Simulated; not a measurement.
# CrB-type PaS

The computed numbers are results of PBE, scalar-relativistic (collinear spin) in a plane-wave PAW code at 420 eV, Γ-centred 10×10×8 mesh, 0.05 eV Gaussian smearing; PAW files: the program's generated set soft_2.

```
Pa S
1.0
     1.77082   -5.44275    0.00000
     1.77082    5.44275    0.00000
     0.00000    0.00000    4.22110
Pa S
2 2
Direct
  0.86847 0.13153 0.25000
  0.13153 0.86847 0.75000
  0.61358 0.38642 0.25000
  0.38642 0.61358 0.75000
```

This is a trial structure: such lanthanide and actinide compounds mostly take the rock-salt structure.

Magnetic state: non-magnetic, site spin moments none.

At this volume the pressure is 0.04 GPa.

Path: Γ–Y–C0 | Σ0–Γ–Z–A0 | E0–T–Y | Γ–S–R–Z–T, with Γ = (0.000, 0.000, 0.000), Y = (-0.500, 0.500, 0.000), C0 = (-0.276, 0.724, 0.000), Σ0 = (0.276, 0.276, 0.000), Z = (0.000, 0.000, 0.500), A0 = (0.276, 0.276, 0.500), E0 = (-0.276, 0.724, 0.500), T = (-0.500, 0.500, 0.500), S = (0.000, 0.500, 0.000), R = (0.000, 0.500, 0.500) in reciprocal vectors of the calculation's cell.

Bands as a text map, energy in eV from the Fermi level (dashes), each leg drawn with the same width, + spin up, o spin down, # both:
```
  4.86 |   #    #      #    ##   ##     #    #     ##     ##         #  
  4.57 |  #          ##       ###  ###      ##       ####  # #  ###     
  4.29 | #  ####   ####  # ###### #    # #  ##### #  #      #   #####   
  4.00 |#    ##  ##     #####    # ####        #####       #            
  3.71 | # #                              ###      # ##### # ###    ####
  3.43 |       ###      #  ##             ###             # #        ###
  3.14 |# ##### ##     # ###          ##   # ########              #    
  2.86 | ## ####               # ##      #   ####          #  #####     
  2.57 |## #### ##       ###  # #  ###  #   #  #### # ###   ##          
  2.29 |###########    ##### ##                ##### #   ###            
  2.00 |####   # ######  #####          #    ##  ###########  ##        
  1.71 |######### ###### ####   ###### #      #####  ####   ##  #       
  1.43 |   ########### ##  #####      #  ########  ## ######    ########
  1.14 |#####################   ################################     ###
  0.86 |################################################################
  0.57 |########  ######################################################
  0.29 |####   ########################## #####  ########### ###########
  0.00 |---###########--##----#-##------#---#-###--#-#####--#####---##--
 -0.29 |     ######### #     #  ##       #### ###   # ##       #      ##
 -0.57 |    ##### #### #      ##         ##### ##    ####     # ########
 -0.86 |   ####  #   ## #   ##          #    ####   ##   #              
 -1.14 |                    # #   #         #      ##     ## #          
 -1.43 |# ##    #      # ###           #         ###       ##           
 -1.71 |###             ###  #     #         #   ###                    
 -2.00 |                            ###                                 
 -2.29 |###    #         ####                 #  ##                     
 -2.57 |   ####                                ##                       
 -2.86 |                                                                
        Γ    Y     CΣ     Γ    Z    AE    T     YΓ     S    R    Z     T
```

(1) By these bands, is it a metal or an insulator, and if it has a gap, where are the band edges on this path?

Answer:

(1) A metal: bands cross the Fermi level.

These numbers lack spin–orbit coupling. The run wasn't fully tested for a lower electronic state.

Cost: the run behind this (4 atoms in its input, 3 SCF iterations) took 2.2 min (wall time) on 2 threads of Arm Neoverse V1, with a peak memory of 1.9 GiB. Launch command: `dft run input.yaml --threads 2 --pin off --max-ram 3072MiB --backend cpu --events-out ev --progress --plain --runs-dir out`. The host was shared, and the program was a development build.
